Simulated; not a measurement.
The relaxed structure here is a generated cell of TaAs: the first start was made by a random draw of sites in a space group, and the end was not matched to a known phase here, so it may be hypothetical. Known forms of TaAs include space group No. 109.

The end point of a relaxation of TaAs. Space group P6mm (No. 183). These are PBE (plane waves to 420 eV, PAW, scalar-relativistic) values and carry that method's errors.

```cif
data_As4Ta4
_chemical_formula_sum 'As4 Ta4'
_space_group_name_H-M_alt 'P 1'
_space_group_IT_number 1
_cell_length_a 5.49479
_cell_length_b 5.49479
_cell_length_c 5.52295
_cell_angle_alpha 90.000
_cell_angle_beta 90.000
_cell_angle_gamma 120.000
loop_
_space_group_symop_operation_xyz
  'x, y, z'
loop_
_atom_site_label
_atom_site_type_symbol
_atom_site_fract_x
_atom_site_fract_y
_atom_site_fract_z
_atom_site_occupancy
As1 As 0.50000 0.50000 0.46275 1
As2 As 0.00000 0.50000 0.46275 1
As3 As 0.50000 0.00000 0.46275 1
As4 As 0.00000 0.00000 0.81839 1
Ta1 Ta 0.50000 0.50000 0.96789 1
Ta2 Ta 0.00000 0.50000 0.96789 1
Ta3 Ta 0.50000 0.00000 0.96789 1
Ta4 Ta 0.00000 0.00000 0.30445 1
```

```json
{
 "volume_per_atom": "18.05 Å³",
 "band_gap": "no gap (metallic)",
 "Density of states at the Fermi level": "about 0.72 states/eV/atom (0.05 eV Fermi–Dirac broadening, 10×10×9 k-mesh)",
 "shortest_distances": "As–Ta 2.68 Å; As–As 2.75 Å; Ta–Ta 2.75 Å",
 "k-mesh": "10×10×9"
}
```

Band energies at high-symmetry points (eV from the Fermi level; labels of this space group; no spin-orbit coupling), from −5 eV up to 2.4 eV:

| point | energies |
|---|---|
| Γ | -4.81 -2.93 -2.84 -2.84 -2.74 -2.74 -2.52 -1.84 -1.84 -1.47 -1.47 0.05 0.65 1.26 1.66 1.66 |
| M | -4.47 -4.34 -4.11 -3.18 -3.12 -2.75 -2.58 -2.03 -1.81 -1.39 -0.61 -0.34 -0.31 0.06 0.15 0.44 0.44 0.68 0.88 0.93 1.38 1.68 2.31 |
| K | -4.25 -4.17 -4.17 -3.93 -3.80 -3.80 -1.83 -1.83 -1.29 -1.28 -1.28 -0.48 -0.48 -0.28 0.24 0.55 0.55 1.51 1.51 1.64 1.74 1.74 2.18 |
| A | -3.92 -3.88 -3.88 -2.61 -2.61 -2.15 -2.15 -1.37 -1.37 -1.32 0.41 1.30 1.30 1.51 1.92 2.34 |
| L | -4.91 -4.87 -3.86 -3.85 -3.35 -2.72 -2.66 -2.04 -1.90 -1.61 -0.72 -0.56 -0.53 -0.39 -0.13 0.29 0.34 1.01 1.61 1.94 2.31 |
| H | -4.40 -4.40 -3.72 -3.53 -3.53 -2.14 -1.56 -1.56 -1.22 -1.12 -1.12 0.05 0.11 0.11 0.31 0.31 1.03 1.03 1.15 2.00 2.00 2.28 |

The calculation was run without spin polarisation, so magnetic order was not tested.

The run could not lose the symmetry of its start: the end is stationary, and may be a saddle point rather than a minimum.
